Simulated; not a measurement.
**NbRu$_{3}$: stiffness from a series of strains**

```
CELL_PARAMETERS angstrom
3.88000 0.00000 0.00000
0.00000 3.88000 0.00000
0.00000 0.00000 3.88000
ATOMIC_POSITIONS crystal
Nb 0.00000 0.00000 0.00000
Ru 0.00000 0.50000 0.50000
Ru 0.50000 0.00000 0.50000
Ru 0.50000 0.50000 0.00000
```

Atom numbers follow the list: Nb1, Ru2, Ru3, Ru4.

The geometry is COD entry 2310239, unchecked; take it as a test cell.

Spin polarisation is left out, and whether a magnetic state lies lower isn't shown here.

Theory: DFT, LDA, all-electron LAPW, scalar-relativistic.

The runs use a Γ-centred 9×9×9 k mesh, Fermi–Dirac smearing of 0.05 eV, basis error target 1 meV/atom, no spin polarisation.

The strain is applied along the Cartesian axes of the cell as listed (the other components stay zero). Fractional coordinates are held (clamped ions).

σ is the change of stress from the unstrained cell, whose pressure is -11.39 GPa (positive in compression); in σ tension is positive, so slopes are stress–strain coefficients at that pressure. In a metal the k mesh adds noise.

Only quantities that a quadratic follows smoothly over the whole series are listed; rougher ones are left out.

```
    εzz  σzz (GPa)  σxx (GPa)
-0.0200      -7.65      -4.41
-0.0100      -3.70      -2.14
 0.0000       0.00       0.00
 0.0200       6.97       3.76
```

**Question.** Fit the series and read off the stiffness at zero strain.

**Answer.** Least-squares fits y = p0 + p1 x + p2 x² to the rows give σzz (GPa): p1 = 365, p2 = -890; σxx (GPa): p1 = 204, p2 = -800. So C11 = 365 GPa and C12 = 204 GPa, which gives B = (C11 + 2 C12)/3 = 258 GPa.

**Question.** One run, at εzz = 0.0100, is withheld. Predict its row.

**Answer.** The fits give 3.58, 1.96; the run gave 3.55, 1.97.

Time and hardware: 5 timed runs behind this (inputs of 4 atoms) took 84 s to 2.9 min of wall time each (median 2.8 min), on one thread of Arm Neoverse V1 or Arm Neoverse V2. Launch command: `dft run input.yaml --threads 1 --pin off --max-ram 4096MiB --backend cpu --events-out ev --progress --plain --runs-dir out`. The hosts were shared, and the program was a development build.
